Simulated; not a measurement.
The runs began from a structure in Materials Project; this end point is another cell, not compared with measured phases.

The end point of a relaxation of Ti$_{2}$C. Space group R3m (No. 160). Calculation: PBEsol (plane waves to 420 eV, PAW, scalar-relativistic).

Space group R3m, hexagonal axes (No. 160); a = 3.004 Å, b = 3.004 Å, c = 15.092 Å, α = 90.00°, β = 90.00°, γ = 120.00°

```json
[
 {"atom": "Ti", "site": "3a", "symmetry": "3m", "x": "0.0000", "y": "0.0000", "z": "0.6947"},
 {"atom": "C", "site": "3a", "symmetry": "3m", "x": "0.0000", "y": "0.0000", "z": "0.2778"},
 {"atom": "Ti", "site": "3a", "symmetry": "3m", "x": "0.0000", "y": "0.0000", "z": "0.5275"}
]
```
(The calculation used a cell of 3 atoms; values per cell refer to that cell.)

```yaml
volume_per_atom: 13.11 Å³
band_gap: zero (metallic)
Density of states at the Fermi level: about 0.90 states/eV/atom (0.05 eV Fermi–Dirac broadening, 18×18×18 k-mesh)
shortest_distances: C–Ti 2.14 Å; Ti–Ti 2.52 Å; C–C 3.00 Å
k-mesh: 18×18×18
```

Band energies at high-symmetry points (eV from the Fermi level; labels of this space group; no spin-orbit coupling), from −5 eV up to 1.2 eV:

```json
[
 {"point": "Γ", "energies": "-4.47 -2.42 -1.63 -1.63 -0.32 0.98 0.98"},
 {"point": "T", "energies": "-1.72 -1.72 -1.21 -0.34 0.97 0.97"},
 {"point": "H2", "energies": "-4.50 -2.83 -2.48 -0.92 -0.41 -0.05"},
 {"point": "H0", "energies": "-4.50 -2.83 -2.48 -0.92 -0.41 -0.05"},
 {"point": "L", "energies": "-4.84 -3.25 -1.84 -0.91 -0.12 0.51 0.96"},
 {"point": "S0", "energies": "-4.50 -2.84 -2.53 -0.95 -0.34 0.07"},
 {"point": "S2", "energies": "-4.50 -2.84 -2.53 -0.95 -0.34 0.07"},
 {"point": "F", "energies": "-4.64 -3.21 -2.07 -1.08 -0.53 0.16"}
]
```

The run was done without spin polarisation, so magnetic order was not tested.

The run could not lose the symmetry of its start.

It was reached from a disturbed copy of a R-3m (No. 166) cell, against which it lies +0.49 eV/atom.
